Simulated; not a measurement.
Data:

TiGe:
```
CELL_PARAMETERS angstrom
      0.00000     2.59680     2.59680
      2.59680     0.00000     2.59680
      2.59680     2.59680     0.00000
ATOMIC_POSITIONS crystal
  Ge 0.00000 0.00000 0.00000
  Ti 0.50000 0.50000 0.50000
```

This is the PBE-relaxed structure.

Problem. All from plane-wave PAW PBE, unless another level is named. Estimate the electronic character.

Solution. metallic (no gap).

Problem. Next, the density of states at the Fermi level?

Solution. 0.27 states/eV per atom (mean over ±0.08 eV).

Problem. Predict the formation energy from the elements (no fitted shifts).

Solution. -0.47 eV/atom.

Space group Fm-3m (rock salt). The cell is a constructed one: a structure type filled with these elements; neither database checked (COD, Materials Project) lists it. Its standing as an ambient phase is unchecked. The cell was relaxed with PBE under the symmetry of its start; whether a distortion lowers the energy is not shown. No spin polarisation was allowed. The references are the lowest solids computed at this level, not always the standard phases. Spin–orbit coupling is left out wherever it is not named.

Potentials: the later of the program's two PAW sets.
